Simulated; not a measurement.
Te₂Pt in space group P-3m1 (No. 164; Te on 2d, Pt on 1a) under volume change, plane-wave PAW LDA, shape and atoms relaxed at each volume.

```tsv
V (Å³/atom)	E − E(relaxed) (meV/atom)	P (GPa)
21.610	53.3	9.13
22.323	…	…
23.035	4.7	2.28
23.747	0.0	0.00
24.460	3.8	-1.63
25.172	13.7	-2.74
25.885	…	…
```

Q: What belongs in the gaps?

A: 
- 25.885, E − E(relaxed) (meV/atom): 27.5
- 25.885, P (GPa): -3.41
- 22.323, E − E(relaxed) (meV/atom): 21.4
- 22.323, P (GPa): 5.34

Q: What does a third-order Birch–Murnaghan fit give for V₀, B₀ and B′?

A: V₀ = 23.76 Å³/atom, B₀ = 62.7 GPa, B′ = 9.6.

The LDA relaxation kept the symmetry of its start. The run is not spin-polarised. A crystal of weakly bound layers computed without a dispersion correction: the cell and the soft elastic constants depend strongly on that. Scalar-relativistic: spin–orbit coupling is off unless named, which matters more the heavier the elements.

Potentials: the earlier of the program's two PAW sets. The files were generated under PBE; for other functionals the program regenerates the frozen cores, and for LDA and PBEsol the local potential too.
